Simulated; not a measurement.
Input and command of a calculation (plane waves; scalar-relativistic PAW potentials unless the input names others):

```yaml
crystal:
  lattice:
    - [-2.0271161566, 2.0271161566, 6.9557764455]
    - [2.0271161566, -2.0271161566, 6.9557764455]
    - [2.0271161566, 2.0271161566, -6.9557764455]
  atoms:
    - { symbol: Tl, position: [0.3513279301, 0.3513279301, 0.0] }
    - { symbol: Tl, position: [0.6486720699, 0.6486720699, 0.0] }
    - { symbol: Co, position: [0.0, 0.0, 0.0], spin: 2.78 }
    - { symbol: F, position: [0.1446173902, 0.1446173902, 0.0] }
    - { symbol: F, position: [0.8553826098, 0.8553826098, 0.0] }
    - { symbol: F, position: [0.5, 0.0, 0.5] }
    - { symbol: F, position: [0.0, 0.5, 0.5] }
basis:
  ecutwfc: "80 eV"
kpoints:
  mp_grid: { grid: [14, 14, 14] }
hamiltonian:
  xc: pbesol
scf:
  occupations: { method: gaussian, width: 0.1 }
  max_iter: 60
output:
  forces: true
  eigenvalues: true
  stress: true
magnetization:
  spin_polarized: true
```

```bash
dft run input.yaml --threads 1 --pin off --max-ram 2560MiB --backend cpu --events-out ev --progress --plain --runs-dir out
```

Abridged log:
```
Pseudopotentials: kind: paw
Pseudopotential: Tl, paw, valence charge 13, recommended cutoff 420 eV (normal)
Pseudopotential: Co, paw, valence charge 17, recommended cutoff 420 eV (normal)
Pseudopotential: F, paw, valence charge 7, recommended cutoff 420 eV (normal)
Functional definition: PBEsol
Crystal: 7 atoms, lattice volume = 114.331 Å³
Basis set: ecut = 80 eV, 175 PW (Γ), FFT grids on a1+a3, a2+a3, a3, exchange–correlation on 30×30×48 points (8 copies of the dense FFT grid, shifted against one another)
Bands: 45, of which v1, the nominal top of the filled ones, is band 36 counted from 1 (35 counted from 0)
Symmetry: 16 space group operations
Space group: I4/mmm (ITA 139), of the structure as read, at distance tolerance 4.9e-5 Å
Magnetic group: BNS 139.531 (UNI 1191), of the structure as read, at distance tolerance 4.9e-5 Å
k-points: 244 of 2744
Initial density: superposition of atomic densities (chi_scale 0.1, normalization cell, long waves kept (reshape's long-wave potential 0.86 eV rms))
Starting moments: Σ|m| = 2.78 μB on 1 of 7 sites
Initial wavefunctions: pseudopotential atomic-orbital guess
Functional: x = pbesol(κ = 0.804, μ = 0.12345679), c = pbesol(β = 0.046)
SCF iter   1: F=—  HF=-30030.274015 eV  |F-HF|=—  |Δ(HF+E_count)|=         —  Δρ=8.03e-1 (↑8.03e-1 ↓6.32e-1) dr2=1.65e3  dr2_m=1.41e1  M=0.395 μB ∫|m|=0.494 μB  β_m=0.30  ethr=3.10e-3  ⟨swp⟩=7.6  Hψ=95013  notcnv=0  defer=13
Mixer restart at iter 1: flushing history
SCF iter   2: F=—  HF=-29659.963857 eV  |F-HF|=—  |Δ(HF+E_count)|=    3.70e2  Δρ=5.96e-1 (↑5.96e-1 ↓4.77e-1) dr2=9.20e2  dr2_m=6.71e0  M=0.446 μB ∫|m|=0.511 μB  β_m=0.65  ethr=3.10e-3  ⟨swp⟩=3.8  Hψ=52335  notcnv=0  defer=1273
spin=Collinear: Kerker preconditioning applied to the charge; magnetization (m = ρ↑ − ρ↓) channel mixes plain (no charge-response kernel on spin).
SCF iter   3: F=—  HF=-29107.014151 eV  |F-HF|=—  |Δ(HF+E_count)|=    5.53e2  Δρ=4.16e-2 (↑4.16e-2 ↓4.00e-2) dr2=1.12e1  dr2_m=2.82e-2  M=0.118 μB ∫|m|=0.128 μB  β_m=0.82  ethr=3.10e-3  ⟨swp⟩=5.8  Hψ=101481  notcnv=0  defer=970
SCF iter   4: F=—  HF=-29116.671159 eV  |F-HF|=—  |Δ(HF+E_count)|=    9.66e0  Δρ=1.26e-2 (↑1.26e-2 ↓1.25e-2) dr2=5.17e-1  dr2_m=1.33e-3  M=0.009 μB ∫|m|=0.013 μB  β_m=0.91  ethr=3.10e-3  ⟨swp⟩=2.8  Hψ=43995  notcnv=0  defer=1024
SCF iter   5: F=—  HF=-29123.434537 eV  |F-HF|=—  |Δ(HF+E_count)|=    6.76e0  Δρ=1.29e-2 (↑1.28e-2 ↓1.29e-2) dr2=1.64e0  dr2_m=6.01e-6  M=-0.007 μB ∫|m|=0.009 μB  β_m=0.95  ethr=7.28e-4  ⟨swp⟩=2.1  Hψ=42756  notcnv=0  defer=1039
SCF iter   6: F=—  HF=-29124.914110 eV  |F-HF|=—  |Δ(HF+E_count)|=    1.48e0  Δρ=1.22e-2 (↑1.22e-2 ↓1.21e-2) dr2=1.64e0  dr2_m=6.54e-6  M=-0.009 μB ∫|m|=0.010 μB  β_m=0.98  ethr=7.28e-4  ⟨swp⟩=2.3  Hψ=31748  notcnv=0  defer=1045
SCF iter   7: F=—  HF=-29124.710145 eV  |F-HF|=—  |Δ(HF+E_count)|=   2.04e-1  Δρ=3.43e-3 (↑3.43e-3 ↓3.37e-3) dr2=8.90e-2  dr2_m=6.84e-6  M=-0.009 μB ∫|m|=0.010 μB  β_m=0.98  ethr=7.28e-4  ⟨swp⟩=3.7  Hψ=46207  notcnv=0  defer=992
SCF iter   8: F=—  HF=-29124.714192 eV  |F-HF|=—  |Δ(HF+E_count)|=   4.05e-3  Δρ=3.25e-3 (↑3.14e-3 ↓3.25e-3) dr2=6.98e-2  dr2_m=2.96e-5  M=-0.011 μB ∫|m|=0.012 μB  β_m=0.99  ethr=1.25e-4  ⟨swp⟩=1.1  Hψ=25535  notcnv=0  defer=981
   ...
SCF iter  14: F=—  HF=-29124.659238 eV  |F-HF|=—  |Δ(HF+E_count)|=   2.13e-6  Δρ=2.23e-4 (↑1.64e-4 ↓2.23e-4) dr2=1.12e-4  dr2_m=6.33e-6  M=-0.003 μB ∫|m|=0.003 μB  β_m=1.00  ethr=1.64e-8  ⟨swp⟩=1.0  Hψ=22112  notcnv=0  defer=981
SCF iter  15: F=—  HF=-29124.659241 eV  |F-HF|=—  |Δ(HF+E_count)|=   2.46e-6  Δρ=1.61e-4 (↑1.14e-4 ↓1.61e-4) dr2=5.89e-5  dr2_m=3.21e-6  M=-0.002 μB ∫|m|=0.002 μB  β_m=1.00  ethr=1.64e-8  ⟨swp⟩=2.1  Hψ=28902  notcnv=0  defer=980
SCF iter  16: F=—  HF=-29124.659262 eV  |F-HF|=—  |Δ(HF+E_count)|=   2.14e-5  Δρ=5.11e-5 (↑4.21e-5 ↓5.11e-5) dr2=7.34e-6  dr2_m=3.34e-7  M=0.001 μB ∫|m|=0.001 μB  β_m=1.00  ethr=1.64e-8  ⟨swp⟩=2.0  Hψ=38387  notcnv=0  defer=980
SCF iter  17: F=—  HF=-29124.659262 eV  |F-HF|=—  |Δ(HF+E_count)|=   5.03e-7  Δρ=4.40e-5 (↑3.19e-5 ↓4.40e-5) dr2=4.39e-6  dr2_m=2.38e-7  M=0.001 μB ∫|m|=0.001 μB  β_m=1.00  ethr=1.03e-8  ⟨swp⟩=1.1  Hψ=22020  notcnv=0  defer=980
SCF iter  18: F=—  HF=-29124.659263 eV  |F-HF|=—  |Δ(HF+E_count)|=   9.16e-7  Δρ=2.43e-6 (↑1.75e-6 ↓2.43e-6) dr2=1.88e-8  dr2_m=4.49e-10  M=0.000 μB ∫|m|=0.000 μB  β_m=1.00  ethr=6.18e-9  ⟨swp⟩=2.2  Hψ=29906  notcnv=0  defer=980
SCF iter  19: F=—  HF=-29124.659263 eV  |F-HF|=—  |Δ(HF+E_count)|=   1.08e-9  Δρ=2.39e-6 (↑1.73e-6 ↓2.39e-6) dr2=1.32e-8  dr2_m=6.41e-10  M= 0.000 μB ∫|m|=0.000 μB  β_m=1.00  ethr=2.64e-11  ⟨swp⟩=2.0  Hψ=37840  notcnv=0  defer=980
SCF iter  20: F=—  HF=-29124.659263 eV  |F-HF|=—  |Δ(HF+E_count)|=   7.74e-9  Δρ=2.40e-6 (↑1.68e-6 ↓2.40e-6) dr2=1.83e-8  dr2_m=3.49e-10  M= 0.000 μB ∫|m|=0.000 μB  β_m=0.97  ethr=1.86e-11  ⟨swp⟩=9.3  Hψ=73990  notcnv=0
SCF iter  21: F=-29124.659263 eV  HF=-29124.659263 eV  |F-HF|=1.46e-10  |Δ(HF+E_count)|=   3.31e-9  Δρ=4.33e-7 (↑3.13e-7 ↓4.33e-7) dr2=4.45e-10  dr2_m=1.68e-11  M= 0.000 μB ∫|m|=0.000 μB  ethr=1.86e-11  ⟨swp⟩=2.0  Hψ=41234  notcnv=0
Error: refused after 21 iterations: one_centre_occupation = 2.30e0 (threshold 2.00e0); read on the Co atom at site 2 (counted from 0), in its partial waves of l = 1. The loop had accepted its state. The figure is how many electrons the atom's PAW partial-wave expansion lays in one spin orbital inside its sphere. Of a state that the partial waves describe, at an atom whose sphere does not reach far into another's, it is at most what a level can hold: about one, and more with the corrected tetrahedra; the threshold leaves room over one. Most likely the run has filled a ghost state, a level that  ...
```

Task: Find the fault.

Result: The fault is a cutoff far too low (basis.ecutwfc: 420 → "80 eV", the first being the value of the sound run). Setting it back cures it. The log, from which this was withheld above, says: «Warning: basis.ecutwfc = 80 eV is below the records' recommended 420 eV, and the density's cutoff is lower with it unless basis.ecutrho_ratio is high enough to keep the records' density cutoff: compare with a run at a higher cutoff» The SCF loop closed, but the program refused the state that it reached. A reference run on usual settings, whose relaxation ended at this geometry, converged, and the end of its own relaxation has pressure -0.02 GPa, largest force 0.002 eV/Å, no gap on the mesh.

Time: 54 s on 1 thread of Arm Neoverse V2, on a shared host, peak memory 0.5 GiB.